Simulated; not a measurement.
A run. Input:

Input:
```yaml
crystal:
  lattice:
    - [1.5913923162, -5.5858599447, 0.0]
    - [1.5913923162, 5.5858599447, 0.0]
    - [0.0, 0.0, 4.9897102461]
  atoms:
    - { symbol: P, position: [0.0691904139, 0.9308095861, 0.3825990955] }
    - { symbol: P, position: [0.9308095861, 0.0691904139, 0.8825990955] }
    - { symbol: P, position: [0.7994104345, 0.2005895655, 0.1994808291] }
    - { symbol: P, position: [0.2005895655, 0.7994104345, 0.6994808291] }
    - { symbol: W, position: [0.4066844577, 0.5933155423, 0.5009200753] }
    - { symbol: W, position: [0.5933155423, 0.4066844577, 0.0009200753] }
kpoints:
  mp_grid: { grid: [13, 13, 8] }
hamiltonian:
  xc: r2scan
  pseudopotentials: { kind: paw }
scf:
  occupations: { method: gaussian, width: 0.05 }
relax:
  f_tol: 0.01
  max_steps: 60
  cell: { stress_tol: 0.015 }
output: { eigenvalues: true }
```

Output (shortened):

```
Pseudopotential: P, paw, valence charge 5
Pseudopotential: W, paw, valence charge 14
Functional definition: r2SCAN
Crystal: 6 atoms, lattice volume = 88.710 Å³
Basis set: ecut = 500 eV, 2247 PW (Γ), exchange–correlation on 180×180×160 points (64 copies of the dense FFT grid, shifted against one another)
Bands: 30, of which v1, the nominal top of the filled ones, is band 24 counted from 1 (23 counted from 0)
Symmetry: 4 space group operations
Space group: Cmc21 (ITA 36), of the structure as read, at distance tolerance 4.5e-5 Å
k-points: 245 of 1352 (time reversal used)
SCF iter   1: F=—  HF=-23833.565951 eV  |F-HF|=—  |Δ(HF+E_count)|=         —  Δρ=1.17e-2  dr2=1.59e-1  dr2_τ=1.67e-1  ethr=1.77e-3  ⟨swp⟩=6.6  Hψ=36888  notcnv=0  defer=2
preconditioner: auto → Kerker (q_TF=auto, 2.463 Å⁻¹)
SCF iter   2: F=—  HF=-23833.686073 eV  |F-HF|=—  |Δ(HF+E_count)|=   1.20e-1  Δρ=5.39e-3  dr2=1.51e-2  dr2_τ=3.64e-3  ethr=3.31e-4  ⟨swp⟩=2.0  Hψ=13303  notcnv=0  defer=367
SCF iter   3: F=—  HF=-23833.693008 eV  |F-HF|=—  |Δ(HF+E_count)|=   6.93e-3  Δρ=2.52e-3  dr2=3.35e-3  dr2_τ=2.91e-4  ethr=3.15e-5  ⟨swp⟩=2.4  Hψ=11003  notcnv=0  defer=367
SCF iter   4: F=—  HF=-23833.694950 eV  |F-HF|=—  |Δ(HF+E_count)|=   1.94e-3  Δρ=3.51e-4  dr2=1.29e-4  dr2_τ=7.29e-6  ethr=6.98e-6  ⟨swp⟩=2.0  Hψ=10732  notcnv=0  defer=367
SCF iter   5: F=—  HF=-23833.694987 eV  |F-HF|=—  |Δ(HF+E_count)|=   3.78e-5  Δρ=7.27e-5  dr2=7.90e-6  dr2_τ=9.49e-7  ethr=2.68e-7  ⟨swp⟩=2.0  Hψ=10646  notcnv=0  defer=367
SCF iter   6: F=—  HF=-23833.694973 eV  |F-HF|=—  |Δ(HF+E_count)|=   1.43e-5  Δρ=2.20e-5  dr2=5.54e-7  dr2_τ=4.91e-8  ethr=1.65e-8  ⟨swp⟩=2.1  Hψ=10523  notcnv=0  defer=367
SCF iter   7: F=-23833.694973 eV  HF=-23833.694973 eV  |F-HF|=7.71e-9  |Δ(HF+E_count)|=   1.30e-7  Δρ=4.04e-6  dr2=1.42e-8  dr2_τ=6.55e-10  ethr=2.08e-10  ⟨swp⟩=10.8  Hψ=37872  notcnv=0
SCF 1 converged in 7 iterations: F = -23833.694973 eV  dr2 = 1.42e-8
relax step   1: F+E_penalty+E_count = -23833.69497333 eV  Δ(F+E_penalty+E_count) = +0.000e0 eV  max|allowed force component| = 1.238e-2 eV/Å  Δτ_max = 0.0000 Å  P = -0.006 GPa  Ω = 88.710 Å³  (7 SCF iters, dr2 threshold 1.00e-7 eV, accepted)
Crystal: 6 atoms, lattice volume = 88.706 Å³
iter 1 solved again at ethr=6.75e-8 eV; its pass at ethr=3.10e-3 eV (dr2=3.24e-5 eV) is discarded
SCF iter   1: F=—  HF=-23833.694786 eV  |F-HF|=—  |Δ(HF+E_count)|=         —  Δρ=1.87e-4  dr2=3.14e-5  dr2_τ=5.73e-4  ethr=6.75e-8  ⟨swp⟩=3.2  Hψ=38379  notcnv=0
preconditioner: auto → Kerker (q_TF=auto, 2.463 Å⁻¹)
SCF iter   2: F=—  HF=-23833.694992 eV  |F-HF|=—  |Δ(HF+E_count)|=   2.06e-4  Δρ=1.08e-4  dr2=7.19e-6  dr2_τ=4.70e-7  ethr=6.54e-8  ⟨swp⟩=2.0  Hψ=12748  notcnv=0
SCF iter   3: F=—  HF=-23833.694972 eV  |F-HF|=—  |Δ(HF+E_count)|=   1.96e-5  Δρ=3.50e-5  dr2=9.86e-7  dr2_τ=1.34e-7  ethr=1.50e-8  ⟨swp⟩=2.3  Hψ=12323  notcnv=0
SCF iter   4: F=—  HF=-23833.694973 eV  |F-HF|=—  |Δ(HF+E_count)|=   1.75e-7  Δρ=7.26e-6  dr2=6.35e-8  dr2_τ=1.41e-9  ethr=2.05e-9  ⟨swp⟩=2.1  Hψ=10643  notcnv=0
SCF iter   5: F=-23833.694973 eV  HF=-23833.694973 eV  |F-HF|=2.96e-9  |Δ(HF+E_count)|=   1.23e-8  Δρ=2.54e-6  dr2=9.20e-9  dr2_τ=1.17e-9  ethr=3.64e-11  ⟨swp⟩=5.7  Hψ=28799  notcnv=0
SCF 2 converged in 5 iterations: F = -23833.694973 eV  dr2 = 9.20e-9
relax step   2: F+E_penalty+E_count = -23833.69497263 eV  Δ(F+E_penalty+E_count) = +7.056e-7 eV  max|allowed force component| = 9.614e-3 eV/Å  Δτ_max = 0.0015 Å  P = +0.011 GPa  Ω = 88.706 Å³  energy of the carried Pulay correction = +1.295e-6 eV  (5 SCF …
Crystal: 6 atoms, lattice volume = 88.706 Å³
iter 1 solved again at ethr=1.34e-8 eV; its pass at ethr=3.10e-3 eV (dr2=6.43e-6 eV) is discarded
SCF iter   1: F=—  HF=-23833.694971 eV  |F-HF|=—  |Δ(HF+E_count)|=         —  Δρ=9.26e-5  dr2=6.35e-6  dr2_τ=1.30e-4  ethr=1.34e-8  ⟨swp⟩=3.2  Hψ=39607  notcnv=0
preconditioner: auto → Kerker (q_TF=auto, 2.463 Å⁻¹)
SCF iter   2: F=—  HF=-23833.695019 eV  |F-HF|=—  |Δ(HF+E_count)|=   4.74e-5  Δρ=5.45e-5  dr2=1.58e-6  dr2_τ=9.50e-8  ethr=1.32e-8  ⟨swp⟩=2.0  Hψ=12748  notcnv=0
SCF iter   3: F=—  HF=-23833.694999 eV  |F-HF|=—  |Δ(HF+E_count)|=   1.95e-5  Δρ=1.61e-5  dr2=1.95e-7  dr2_τ=2.89e-8  ethr=3.29e-9  ⟨swp⟩=2.3  Hψ=12769  notcnv=0
SCF iter   4: F=—  HF=-23833.694999 eV  |F-HF|=—  |Δ(HF+E_count)|=   4.54e-8  Δρ=3.55e-6  dr2=1.53e-8  dr2_τ=3.79e-10  ethr=4.06e-10  ⟨swp⟩=2.1  Hψ=10544  notcnv=0
SCF iter   5: F=—  HF=-23833.694999 eV  |F-HF|=—  |Δ(HF+E_count)|=   2.46e-9  Δρ=1.26e-6  dr2=2.41e-9  dr2_τ=3.00e-10  ethr=3.19e-11  ⟨swp⟩=2.2  Hψ=10338  notcnv=0
SCF iter   6: F=—  HF=-23833.694999 eV  |F-HF|=—  |Δ(HF+E_count)|=  5.82e-11  Δρ=4.46e-7  dr2=2.72e-10  dr2_τ=1.06e-11  ethr=5.01e-12  ⟨swp⟩=2.2  Hψ=10680  notcnv=0
SCF iter   7: F=—  HF=-23833.694999 eV  |F-HF|=—  |Δ(HF+E_count)|=  1.09e-11  Δρ=1.11e-7  dr2=1.43e-11  dr2_τ=4.84e-13  ethr=1.00e-12  ⟨swp⟩=2.6  Hψ=11906  notcnv=0
SCF iter   8: F=-23833.694999 eV  HF=-23833.694999 eV  |F-HF|=2.55e-11  |Δ(HF+E_count)|=  3.64e-12  Δρ=2.89e-8  dr2=1.06e-12  dr2_τ=3.38e-14  ethr=1.00e-12  ⟨swp⟩=6.0  Hψ=32115  notcnv=0
SCF 3 converged in 8 iterations: F = -23833.694999 eV  dr2 = 1.06e-12
relax step   3: F+E_penalty+E_count = -23833.69499943 eV  Δ(F+E_penalty+E_count) = -2.610e-5 eV  max|allowed force component| = 2.076e-3 eV/Å  Δτ_max = 0.0008 Å  P = +0.010 GPa  Ω = 88.706 Å³  energy of the carried Pulay correction = +1.294e-6 eV  (8 SCF iters, accepted)
Crystal: 6 atoms, lattice volume = 88.709 Å³
iter 1 solved again at ethr=8.13e-11 eV; its pass at ethr=3.10e-3 eV (dr2=3.90e-8 eV) is discarded
SCF iter   1: F=—  HF=-23833.694999 eV  |F-HF|=—  |Δ(HF+E_count)|=         —  Δρ=8.69e-6  dr2=5.14e-8  dr2_τ=3.29e-7  ethr=8.13e-11  ⟨swp⟩=3.0  Hψ=41363  notcnv=0
preconditioner: auto → Kerker (q_TF=auto, 2.463 Å⁻¹)
SCF iter   2: F=—  HF=-23833.694999 eV  |F-HF|=—  |Δ(HF+E_count)|=   2.08e-7  Δρ=5.76e-6  dr2=2.41e-8  dr2_τ=4.73e-10  ethr=8.13e-11  ⟨swp⟩=2.0  Hψ=12258  notcnv=0
SCF iter   3: F=—  HF=-23833.694999 eV  |F-HF|=—  |Δ(HF+E_count)|=  2.76e-10  Δρ=1.65e-6  dr2=4.77e-9  dr2_τ=7.75e-10  ethr=5.02e-11  ⟨swp⟩=2.0  Hψ=11214  notcnv=0
SCF iter   4: F=-23833.694999 eV  HF=-23833.694999 eV  |F-HF|=1.75e-10  |Δ(HF+E_count)|=  7.28e-10  Δρ=5.84e-7  dr2=4.66e-10  dr2_τ=5.34e-11  ethr=1.41e-12  ⟨swp⟩=3.9  Hψ=28405  notcnv=0
SCF 4 converged in 4 iterations: F = -23833.694999 eV  dr2 = 4.66e-10
relax step   4: F+E_penalty+E_count = -23833.69499888 eV  Δ(F+E_penalty+E_count) = +5.564e-7 eV  max|allowed force component| = 4.482e-4 eV/Å  Δτ_max = 0.0001 Å  P = -0.001 GPa  Ω = 88.709 Å³  energy of the carried Pulay correction = +1.544e-7 eV  (4 SCF …
Crystal: 6 atoms, lattice volume = 88.709 Å³
iter 1 solved again at ethr=1.25e-7 eV; its pass at ethr=3.10e-3 eV (dr2=6.01e-5 eV) is discarded
SCF iter   1: F=—  HF=-23833.695015 eV  |F-HF|=—  |Δ(HF+E_count)|=         —  Δρ=6.51e-6  dr2=1.48e-9  dr2_τ=1.02e-9  ethr=1.25e-7  ⟨swp⟩=3.4  Hψ=57281  notcnv=0
preconditioner: auto → Kerker (q_TF=auto, 2.463 Å⁻¹)
SCF iter   2: F=—  HF=-23833.694999 eV  |F-HF|=—  |Δ(HF+E_count)|=   1.58e-5  Δρ=3.31e-6  dr2=4.70e-10  dr2_τ=2.74e-9  ethr=3.08e-12  ⟨swp⟩=3.9  Hψ=21926  notcnv=0
SCF iter   3: F=—  HF=-23833.694999 eV  |F-HF|=—  |Δ(HF+E_count)|=   7.02e-8  Δρ=1.08e-6  dr2=5.27e-11  dr2_τ=2.95e-10  ethr=1.00e-12  ⟨swp⟩=2.0  Hψ=10835  notcnv=0
SCF iter   4: F=—  HF=-23833.694999 eV  |F-HF|=—  |Δ(HF+E_count)|=   8.22e-9  Δρ=8.68e-8  dr2=7.57e-12  dr2_τ=8.87e-13  ethr=1.00e-12  ⟨swp⟩=1.0  Hψ=7350  notcnv=0
SCF iter   5: F=-23833.694999 eV  HF=-23833.694999 eV  |F-HF|=3.64e-12  |Δ(HF+E_count)|=  1.09e-11  Δρ=4.88e-8  dr2=1.71e-12  dr2_τ=3.43e-13  ethr=1.00e-12  ⟨swp⟩=6.4  Hψ=33016  notcnv=0
SCF 5 converged in 5 iterations: F = -23833.694999 eV  dr2 = 1.71e-12
relax step   5: F+E_penalty+E_count = -23833.69499920 eV  Δ(F+E_penalty+E_count) = -3.243e-7 eV  max|allowed force component| = 4.509e-4 eV/Å  Δτ_max = 0.0000 Å  P = -0.001 GPa  Ω = 88.709 Å³  stress off target by 5.65e-3 GPa  SCF on the basis re-selected at …
basis re-selected at this cell: Δ(F+E_penalty+E_count) = -3.243e-7 eV, ΔP =  0.000 GPa vs the last step
the relaxation is at rest under the 4 symmetry operations that the run kept from its start: a minimum is not shown …
SCF converged after 5 iterations
Stability not checked: this state was not tested for a lower state beside it, because too few of the mixer's solves of this state at the end of the SCF gave a …
Free energy (F): -23833.694999 eV
Harris-Foulkes:  -23833.694999 eV  (|F-HF|=3.64e-12)
Internal energy: -23833.693453 eV  (E = F + TS)
E sigma→0 (E₀):  -23833.694226 eV
Entropy (-TS):   -0.001546 eV (-0.258 meV/atom)
Fermi energy:    15.293800 eV
--- Per-component energies (eV) ---
  E_band       = -239.704756
  E_kinetic    = 1198.139361
  E_local      = -2126.268441  (includes V_loc(G=0)·N_el)
  E_nonlocal   = 134.301594
  E_hartree    = 801.966475
  E_xc         = -738.038969
  E_vxc        = -789.892226  (∫ρ·V_xc dr)
  E_paw        = -19490.259100  (= ΣΔE_a)
  E_vpaw       = -299.152375  (= ΣTr[D̂ρ^β])
  E_aug_tail   = -0.000089  (compensation charges beyond the density's cutoff)
  E_vtau       = 39.234476  (kinetic-family band-sum trace: ∫τ·v_τ [+ j·A + Jᵃ·Aᵃ] dr)
  E_ewald      = -3611.995018
  E_core_change = -1.539266  (= ΣΔE_core)
  E_smearing   = -0.001546  (= −TS)
  E_closure    = 0.000000  (closes the sum)
  Σ components = -23833.694999   (vs F -23833.694999, Δ=0.00e0)
  [band-id]    e_kinetic+e_local+e_nonlocal+2·e_hartree+e_vxc+e_vpaw+e_augmentation_tail+e_vtau = -239.704750   (vs E_band -239.704756, Δ=6.09e-6)
--- Forces (eV/Å), atoms counted from 1 ---
  atom   1  P      0.00000000     0.00034367    -0.00014820
  atom   2  P      0.00000000    -0.00034367    -0.00014820
  atom   3  P      0.00000000     0.00029392     0.00045172
  atom   4  P      0.00000000    -0.00029392     0.00045172
  atom   5  W      0.00000000    -0.00021967    -0.00030121
  atom   6  W      0.00000000     0.00021967    -0.00030121
  max |Σ_I F_I| component: 4.60e-6 eV/Å
--- Stress (GPa, compression-positive) ---
        0.000089       0.000000       0.000000
        0.000000      -0.005651       0.000000
        0.000000       0.000000       0.002678
  P = ⅓ Tr σ = -0.0010 GPa (-0.010 kbar)
--- Band table (eV; the first three rows and the last of 245) ---
  k-point 0: bands = ["-60.6965", "-60.6895", "-24.4283", "-24.4093", "-24.3920", "-24.3395", "-24.2780", "-24.2617", "-0.7577", "2.1059", "4.4277", "5.1313", "7.4456", "8.4739", "9.5656", "10.2241", "11.0100", "12.4465", "12.5086", "12.5947", "12.9245", …
  k-point 1: bands = ["-60.6962", "-60.6898", "-24.4275", "-24.4100", "-24.3912", "-24.3434", "-24.2757", "-24.2613", "-0.6589", "2.0553", "4.4460", "4.7861", "7.7972", "8.4573", "8.8758", "10.8223", "11.2348", "12.1600", "12.3401", "12.6551", "13.3168", …
  k-point 2: bands = ["-60.6955", "-60.6906", "-24.4255", "-24.4121", "-24.3886", "-24.3531", "-24.2705", "-24.2605", "-0.3685", "1.8197", "4.3381", "4.4802", "7.6623", "8.0336", "9.2545", "11.3693", "11.6773", "11.8451", "12.0278", "12.7751", "13.7225", …
  k-point 244: bands = ["-60.6930", "-60.6930", "-24.4187", "-24.4187", "-24.3799", "-24.3799", "-24.2574", "-24.2574", "1.2550", "1.2550", "2.8683", "2.8683", "9.2762", "9.2762", "10.6127", "10.6127", "11.9573", "11.9573", "12.0239", "12.0239", "13.4403", …
--- Relaxed structure (4 steps of the walk, 3 accepted, 1 SCFs on fresh bases) ---
  F+E_penalty+E_count = -23833.69499920 eV   max|allowed force component| = 4.509e-4 eV/Å   (the final SCF, on the basis selected at the relaxed cell)
  cell:  # Å, volume = 88.7095 Å³
    - [1.5908144498916434, -5.586318606744159, -1.108168911408041e-19]
    - [1.5908144498916434, 5.586318606744159, 1.108168911408041e-19]
    - [0.0, 0.0, 4.991083779653596]
  atoms:
    - { symbol: P, position: [0.06914127158086808, 0.9308587284191319, 0.38258998887012485] }
    - { symbol: P, position: [0.9308587284191319, 0.06914127158086808, 0.882589988870125] }
    - { symbol: P, position: [0.7994288355080132, 0.20057116449198698, 0.19947602848162121] }
    - { symbol: P, position: [0.20057116449198698, 0.7994288355080132, 0.6994760284816213] }
    - { symbol: W, position: [0.4066141629910913, 0.5933858370089087, 0.5009339825482542] }
    - { symbol: W, position: [0.5933858370089087, 0.4066141629910913, 0.0009339825482539872] }
```

Cost: roughly 9 core-minutes on shared cores.

Space group Cmc2_1. The workflow started from a Materials Project entry (that database holds measured and hypothetical structures alike); the Crystallography Open Database files this formula in space group No. 36, but the cells were not matched. Whether it is the stable phase at ambient conditions was not checked. Symmetry was held in the r²SCAN relaxation; whether a distortion lowers the energy is not shown. No spin polarisation was allowed. Scalar-relativistic: spin–orbit coupling is off unless named, which matters more the heavier the elements.

Potentials: the later of the program's two PAW sets.

The program is a plane-wave DFT code.
